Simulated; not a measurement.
Level of theory: DFT PBE, scalar-relativistic, plane waves, PAW.

Plane waves to 420 eV, a k mesh through Γ of 6×6×4 on the computed 4-atom cell and Gaussian smearing (0.02 eV); no spin polarisation.

Structure with the computed forces (eV/Å) in the last three columns:

```xyz
4
Lattice="4.2956 0.0000 0.0000 0.0000 4.2956 0.0000 0.0000 0.0000 6.3387" Properties=species:S:1:pos:R:3:forces:R:3 pbc="T T T" pressure_GPa=-1.41
Na    2.1478    2.1478    3.0784    0.0000    0.0000   -0.0780
Li    0.0000    0.0000   -0.0299    0.0000    0.0000   -0.4840
I     2.1478    2.1478   -0.2885    0.0000    0.0000    0.9360
Cl    0.0000    0.0000    3.5787    0.0000    0.0000   -0.3740
```

Stress tensor (GPa, compression positive):

```
-1.75  0.00  0.00
 0.00 -1.75  0.00
 0.00  0.00 -0.72
```

Run time: the PBE single point behind this (4 atoms in its input) took 3.7 s (wall time) on one thread (processor not recorded). The program was a development build.
